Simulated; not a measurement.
Computed properties of CaTiN2

CaTiN₂:
```yaml
crystal:
  lattice:
    - [6.02533, 0.00000, 0.00000]
    - [0.00000, 7.36381, 0.00000]
    - [0.00000, 0.00000, 5.28994]
  atoms:
    - { symbol: Ca, position: [0.08716, 0.62059, 0.97337] }
    - { symbol: Ca, position: [0.91284, 0.37941, 0.47337] }
    - { symbol: Ca, position: [0.58716, 0.87941, 0.97337] }
    - { symbol: Ca, position: [0.41284, 0.12059, 0.47337] }
    - { symbol: Ti, position: [0.06632, 0.12641, 0.99832] }
    - { symbol: Ti, position: [0.93368, 0.87359, 0.49832] }
    - { symbol: Ti, position: [0.56632, 0.37359, 0.99832] }
    - { symbol: Ti, position: [0.43368, 0.62641, 0.49832] }
    - { symbol: N, position: [0.04482, 0.09292, 0.35298] }
    - { symbol: N, position: [0.95518, 0.90708, 0.85298] }
    - { symbol: N, position: [0.54482, 0.40708, 0.35298] }
    - { symbol: N, position: [0.45518, 0.59292, 0.85298] }
    - { symbol: N, position: [0.11712, 0.66042, 0.43533] }
    - { symbol: N, position: [0.88288, 0.33958, 0.93533] }
    - { symbol: N, position: [0.61712, 0.83958, 0.43533] }
    - { symbol: N, position: [0.38288, 0.16042, 0.93533] }
```

Space group Pna2_1 (No. 33); conventional cell a = 6.0253 Å, b = 7.3638 Å, c = 5.2899 Å, α = 90.00°, β = 90.00°, γ = 90.00°.

Method: DFT-r²SCAN with PAW potentials. Geometry: relaxed at this level of theory. Other levels are named where they apply.

Cell and energy:

```yaml
volume_per_atom: 14.67 Å³
density: 3.28 g/cm³
Formation energy from the elements (no fitted shifts): -1.61 eV/atom
```

Electronic structure:

```yaml
band_gap: 2.38 eV (indirect)
valence_band_maximum: at Γ
conduction_band_minimum: on the Γ–X line, 58 % of the way from Γ (k = 0.292, 0.000, 0.000 in fractions of the reciprocal vectors) (2 equivalent valleys)
smallest_direct_gap_on_the_standard_path: 2.46 eV
electron_effective_mass: 0.43, 1.5, 4.7 mₑ (principal values)
hole_effective_mass: 0.82, 1.1, 1.2 mₑ (principal values)
```

Magnetism:

```yaml
magnetic_order: non-magnetic (starting moments vanished)
```

Charges:

```yaml
bader_charges: Ca +1.48, Ti +1.99, N -1.77 to -1.70 e
```

The start of the workflow was typed in or built on a structure type; neither database checked (COD, Materials Project) lists it. COD files the formula under space group No. 31, 59. Whether it is the stable phase at ambient conditions was not checked. The r²SCAN relaxation kept the symmetry of its start; its stability against distortions is not shown here. The workflow began spin-polarised and lost its moments. The references are the lowest solids computed at this level, not always the standard phases (solids in place of the gases).

Potentials: the earlier of the program's two PAW sets. The files were generated under PBE; for other functionals the program regenerates the frozen cores, and for LDA and PBEsol the local potential too.
